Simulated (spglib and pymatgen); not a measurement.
Film: SiNi2, P6₃/mmc (No. 194), a = b = 3.8726 Å, c = 4.9162 Å, α = β = 90.00°, γ = 120.00°.

Substrate: Si, Fd-3m, origin choice 1 (No. 227), a = b = c = 5.4437 Å, α = β = γ = 90.00°; face (001).

Task: Find a small coincidence cell for low-index faces of SiNi2 on Si (001), and its misfit.

Result: This is not unique; one that fits is lattice matching after Zur and McGill, cells up to 250 Å², about 3 % in length and 1 % in angle, strain as put on the film; geometry alone, chemistry at the interface ignored.

```csv
film face,film meshes,substrate meshes,area (Å²),side 1 (Å),side 2 (Å),angle (°),strain 1 (%),strain 2 (%)
(001),8,7,103.7,3.85,26.94,90.0,-0.6,+0.4
(100),4,5,74.1,3.85,19.25,90.0,-0.6,-2.1
(110),none,–,–,–,–,–,–,–
(101),2,3,44.5,3.85,11.55,90.0,-0.6,-3.0
```

Si: Structure: Materials Project mp-149, relaxed with DFT.

Structure: Materials Project mp-507, relaxed with DFT. By spglib and pymatgen, symprec 0.01 Å.
